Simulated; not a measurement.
# AcAs in the zincblende structure

The computed numbers are results of PBE, scalar-relativistic (no spin polarisation) in a plane-wave PAW code at 600 eV, Γ-centred 8×8×8 mesh, 0.05 eV Gaussian smearing. The datasets are the program's generated set soft_2.

```
Ac As
1.0
     0.00000    3.52635    3.52635
     3.52635    0.00000    3.52635
     3.52635    3.52635    0.00000
Ac As
1 1
Direct
  0.00000 0.00000 0.00000
  0.25000 0.25000 0.25000
```

The structure was built from a prototype; whether the compound forms in it isn't claimed.

Cell and atoms are those of this level's equilibrium.

Elastic constants come from the stress of slightly strained cells with relaxed atoms, in GPa, Voigt order xx, yy, zz, yz, xz, xy in the Cartesian frame of the vectors above.

```
40.65 36.82 36.82  0.00  0.00  0.00
36.82 40.65 36.82  0.00  0.00  0.00
36.82 36.82 40.65  0.00  0.00  0.00
 0.00  0.00  0.00  7.29  0.00  0.00
 0.00  0.00  0.00  0.00  7.29  0.00
 0.00  0.00  0.00  0.00  0.00  7.29
```

Work out the Voigt, Reuss and Hill moduli.

Voigt: K = (C11 + C22 + C33 + 2(C12 + C13 + C23))/9 = 38 GPa, G = (C11 + C22 + C33 − C12 − C13 − C23 + 3(C44 + C55 + C66))/15 = 5.1 GPa. Reuss, from the compliances S = C⁻¹: K = 38 GPa, G = 3.4 GPa. Hill means: K = 38 GPa, G = 4.3 GPa.

And Young's modulus, Poisson's ratio, Pugh's ratio and the anisotropy?

E = 9KG/(3K + G) = 12.4 GPa, ν = (3K − 2G)/(6K + 2G) = 0.45, K/G = 8.89 (over the 1.75 that Pugh's rule, made for metals, takes as the line between brittle and ductile), universal anisotropy index 5G_V/G_R + K_V/K_R − 6 = 2.5. The eigenvalues of C are 3.8, 3.8, 7.3, 7.3, 7.3, 114 GPa, all positive.

What sound velocities and Debye temperature follow for a polycrystal?

With a density of 5.717 g/cm³ (mean mass 151.0 u, 43.85 Å³/atom), K = 38.1 and G = 4.29 GPa from the unrounded constants, v_l = √((K + 4G/3)/ρ) = 2770 m/s and v_t = √(G/ρ) = 870 m/s. The mean [(1/v_l³ + 2/v_t³)/3]^(−1/3) is 990 m/s, and θ_D = (ħ/k_B)(6π²/V)^(1/3) v_m ≈ 83 K, with V the volume an atom. This is the low-temperature, elastic estimate.

For a cubic crystal three numbers say it all: C11 = 40.7, C12 = 36.8, C44 = 7.3 GPa. K = (C11 + 2C12)/3 = 38.1 GPa. The two shear moduli are C44 and C′ = (C11 − C12)/2 = 1.9 GPa, so Zener's ratio C44/C′ is 3.81: the crystal is stiffest along ⟨111⟩ and softest along ⟨100⟩. The Cauchy pressure C12 − C44 is 29 GPa; pair forces would make it zero if every atom sat on a centre of inversion, which isn't so here, so internal relaxation also enters.

The equation of state, an independent route, gives B0 = 38 GPa, against 38 GPa here.

It took about 4 core-minutes on a shared host.

No spin–orbit coupling, a notable omission for heavy elements.
